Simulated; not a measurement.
YN:
```xyz
2
Lattice="0.0000 2.4479 2.4479 2.4479 0.0000 2.4479 2.4479 2.4479 0.0000" Properties=species:S:1:pos:R:3 pbc="T T T"
N      0.0000     0.0000     0.0000
Y      2.4479     2.4479     2.4479
```

Relaxed with r²SCAN. Special points in fractions of this cell's reciprocal vectors: Γ (0.000, 0.000, 0.000); X (0.500, 0.000, 0.500); U (0.625, 0.250, 0.625); K (0.375, 0.375, 0.750); L (0.500, 0.500, 0.500); W (0.500, 0.250, 0.750).

Q: List the band energies nearest the valence-band maximum at these points for DFT-r²SCAN with PAW potentials.

A: In eV from the valence-band maximum; about four levels below and three above (degenerate sets whole), none deeper than 8.9 eV; points with the same levels are listed once.

| k | below | above |
|---|---|---|
| Γ | 0.00 0.00 0.00 | 3.55 3.55 3.55 |
| X | -1.53 -0.40 -0.40 | 0.58 7.31 7.73 |
| U | -2.17 -1.60 -1.34 | 2.86 6.77 7.50 |
| L | -4.05 -2.28 -2.28 | 6.21 6.85 6.85 |
| W | -2.18 -1.53 -1.53 | 4.44 4.44 7.78 |

Space group Fm-3m (rock salt). The cell was relaxed with r²SCAN under the symmetry of its start. The run is not spin-polarised. Scalar-relativistic: spin–orbit coupling is off unless named, which matters more the heavier the elements.

Potentials: the later of the program's two PAW sets.
